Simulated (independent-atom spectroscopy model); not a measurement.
# X-ray fluorescence of GdMoBrO₄

Material: GdMoBrO₄, density 5.03 g/cm³ (from a DFT-relaxed cell). Calculated with the Sherman equation for a thick sample under monochromatic light: primary fluorescence only, ideal detector. Only a fixed set of main lines is modelled (Kα, Kβ; from Sc Lℓ, Lη, Lα, Lβ1-4,6,15, Lγ1-3; from Gd Mα and Mβ, which are rough), and Siegbahn partners within 80 eV are merged at their weighted mean. Lines under 1 keV or 0.3 % are left out.

Conditions: 59.54 keV photons, incidence 60°, take-off 40° from the surface.

```
energy (keV)  assignment  relative intensity  depth (μm)
       6.054    Gd Lα1,2                0.87         5.9
       6.713      Gd Lβ1                0.63         7.7
      11.908    Br Kα1,2                 1.5          14
      17.374      Mo Kα2                 2.3          26
      17.479      Mo Kα1                 4.4          26
      19.601    Mo Kβ1,3                 1.5          34
      42.309      Gd Kα2                54.3         110
      42.996      Gd Kα1               100.0         120
      48.551      Gd Kβ3                12.5         140
      48.695      Gd Kβ1                24.3         140
      49.962      Gd Kβ2                 8.7         140
```

The depth is the 1/e sampling depth of each line in this geometry.

No peak is listed for O: its lines are not excited, lie outside the range or fall under the cut.
